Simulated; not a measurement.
**Formation energy of AcTe (CsCl-type structure)**

Computed with an electronic-structure code (plane waves, PAW, 600 eV cutoff): PBEsol, scalar-relativistic, no spin polarisation, Γ-centred 8×8×8 mesh, 0.05 eV Gaussian smearing. The datasets are the program's generated set soft_2.

This is a trial structure made by placing the elements on a prototype's sites, so it needn't be the stable form.

It takes space group Pm-3m (No. 221, cubic). Conventional cell: a = 3.999 Å, b = 3.999 Å, c = 3.999 Å, α = 90.00°, β = 90.00°, γ = 90.00°. Around Ac (site symmetry m-3m) lie 8 Te at 3.46 Å. Te (site symmetry m-3m) has 8 Ac at 3.46 Å as nearest neighbours. (Shells end 15 % past the nearest neighbour.)

The elements were computed in their standard states with the same datasets, cutoff and functional (metals past bismuth relaxed, though not below 94.5 % of their measured volumes, the rest of the way estimated from pressure and bulk modulus). Total energies depend on the potentials used, so only differences within one code and one set of settings carry meaning.

Energy of the relaxed cell (2 atoms, smearing extrapolated to zero): -22762.793 eV. Elements, in eV/atom: Ac -15858.377, Te -6901.514.

What is the formation energy?

[-22762.793 − (1 × -15858.377 + 1 × -6901.514)] / 2 = -1.45 eV/atom, or -140 kJ per mole of atoms.

The value is for 0 K, without zero-point energy. A negative value shows stability against the elements alone, not against other compounds or structures.

With 37 valence electrons in the calculation's cell and no magnetic order, the bands, two electrons each, can't all be full or empty: band theory demands a metal. A formal count (Ac³⁺, Te²⁻) leaves 1 electron a formula unit beyond the anions' closed shells. It goes into the bands above the anion p states, which fits the metal found.

Spin–orbit coupling, which matters for such heavy elements, is left out. Spin polarisation wasn't tried.

Time and hardware: 5 of the runs behind this (PBEsol single point; inputs of 2 atoms) took 1.7 to 7 s of wall time each (median 2.2 s), on 4 threads of Arm Neoverse V1. Launch command: `dft run input.yaml --threads 4 --pin off --max-ram 4096MiB --backend cpu --events-out ev --progress --plain --runs-dir out`. The hosts were shared, so the times are rough. The program was a development build.
